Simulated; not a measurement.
An ordered 4-atom cell of InGaP2 on the zincblende lattice (P-4m2), relaxed with r2SCAN, was run under altered settings. All numbers are computed, without spin polarisation but where a row says otherwise.

```
CELL_PARAMETERS angstrom
4.00433 0.00000 0.00000
0.00000 4.00433 0.00000
0.00000 0.00000 5.71260
ATOMIC_POSITIONS crystal
Ga 0.00000 0.00000 0.00000
P 0.00000 0.50000 0.22865
In 0.50000 0.50000 0.50000
P 0.50000 0.00000 0.77135
```

The base run's other keys:
```yaml
kpoints:
  mp_grid: { grid: [4, 4, 4] }
hamiltonian:
  xc: pbe
scf:
  occupations: { method: fixed }
  n_extra_bands: 5
```

It takes 7 iterations with 1803 plane waves at 420 eV and 18 k points, and leaves a mean stress of +2.07 GPa. The gap over this mesh is 0.917 eV.

Outcomes, with energy and stress as changes against the base:

| setting | outcome | ΔF (meV/atom) | Δ mean stress (GPa) | gap on the mesh (eV) | iterations |
| --- | --- | --- | --- | --- | --- |
| scf.occupations: methfessel_paxton 0.001 | converged | 0.0 | 0.00 | 0.917 | 7 |
| basis.ecutrho_ratio: 1 | converged, warned | -481 | +11.08 | 0.967 | 7 |
| hamiltonian.dispersion: d3bj | converged | -312 | -2.40 | 0.917 | 7 |
| scf.occupations: gaussian 0.001 | converged | 0.0 | 0.00 | 0.917 | 7 |
| basis.ecutwfc: 0 | refused | – | – | – | – |
| basis.ecutwfc: 500 | converged | -0.9 | 0.00 | 0.918 | 7 |
| scf.max_iter: 2 | not converged | – | – | – | 2 |
| scf.mixing.ndim: 1 | converged | 0.0 | 0.00 | 0.917 | 17 |
| scf.occupations: gaussian 0.05 | converged | 0.0 | 0.00 | 0.917 | 7 |
| accuracy: low | converged | 0.0 | 0.00 | 0.917 | 7 |
| scf.eigensolver.kind: dense | cut off | – | – | – | 4 |
| scf.mixing.ndim: 2 | converged | 0.0 | 0.00 | 0.917 | 10 |
| hamiltonian.xc: pw91 | refused | – | – | – | – |
| hamiltonian.xc: b3pw | refused | – | – | – | – |

A dash marks a value that wasn't obtained or can't be compared. «Cut off» means the job's short time limit, which needn't be the setting's fault. Stress is positive in compression.

- basis.ecutrho_ratio: 1. The free energy moves by -481 meV an atom, the mean stress by +11.08 GPa and the gap on the mesh by +0.050 eV (to 0.967). A density grid this coarse aliases the density, so the change is an error. Warned: cutoff below recommended.
- hamiltonian.dispersion: d3bj. The free energy moves by -312 meV an atom, the mean stress by -2.40 GPa and the gap on the mesh by 0.000 eV (to 0.917). A pairwise correction adds to energy, forces and stress and leaves the bands alone.
- basis.ecutwfc: 0. The program doesn't start. Error: invalid value for `basis.ecutwfc`: must be finite and > 0; got 0 eV
- scf.max_iter: 2. No converged result was reached. It stopped after 2 iterations; the base needs 7. Nothing that it printed is a property of the solid. Error: did not converge after 2 iterations: dr2 = 3.97e-4 (threshold 1.00e-7), under the density mixer `msr1`, which `scf.mixing.algorithm: auto` chose by the deck's other keys (type `scf.mixing.algorithm: msr1` to keep it) […]
- scf.eigensolver.kind: dense. The run had no result when its short time limit came, after 4 iterations (the base needs 7). Error: SIGTERM received: cancelled by the caller after 4 completed SCF iterations
- hamiltonian.xc: pw91. The input is refused before any iteration. Error: YAML parse error: line 14 column 7: hamiltonian.xc: unknown variant `pw91`, expected one of […]
- hamiltonian.xc: b3pw. The program doesn't start. Error: YAML parse error: line 14 column 7: hamiltonian.xc: unknown variant `b3pw`, expected one of […]

Within 1 meV an atom, 0.1 GPa and 0.005 eV of the base stay: scf.occupations: methfessel_paxton 0.001; scf.occupations: gaussian 0.001; basis.ecutwfc: 500; scf.mixing.ndim: 1; scf.occupations: gaussian 0.05; accuracy: low; scf.mixing.ndim: 2.

No spin-orbit coupling is included; it can move band edges with weight on the heavy atoms by tenths of an eV.

Run times: 12 of the runs behind this (inputs of 4 atoms; 2 unconverged or failed) lasted 0.65 to 58 s of wall time each (median 0.99 s), on 4 threads (processor not recorded). For example: PBE single point, 0.98 s. Launch command: `dft run input.yaml --threads 4 --pin off --max-ram 3686MiB --backend cpu --events-out ev --progress --plain --runs-dir out`. The program was a development build.
